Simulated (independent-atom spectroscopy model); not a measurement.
**Electron backscattering and penetration of Li₄Mn₃CoO₈**

Material: Li₄Mn₃CoO₈, density 4.145 g/cm³ (from a DFT-relaxed cell). Monte Carlo simulation with 6000 electron tracks, free-atom Dirac elastic cross sections and the Joy-Luo stopping power; no straggling, secondaries or channelling.

Input settings:

```yaml
task: "sem"
elements: ["Li", "Mn", "Co", "O"]
counts: [4, 3, 1, 8]
density: 4.145   # g/cm^3
beam_energy: [2, 5, 7]   # keV
tilt: 70   # deg
```

Beam tilt 70° from the normal.

| beam (keV) | backscatter coefficient | mean exit energy / beam energy | depth holding 99 % of tracks (nm) | median deposition depth (nm) | radius holding 90 % of exits (nm) |
| --- | --- | --- | --- | --- | --- |
| 2 | 0.48 | 0.73 | 40 | 8.6 | 31 |
| 5 | 0.49 | 0.75 | 180 | 42 | 130 |
| 7 | 0.50 | 0.76 | 310 | 73 | 230 |

Run: 0.36 s of CPU time on 1 thread of Intel(R) Xeon(R) Processor @ 2.60GHz (shared host), peak memory 0.87 GiB.
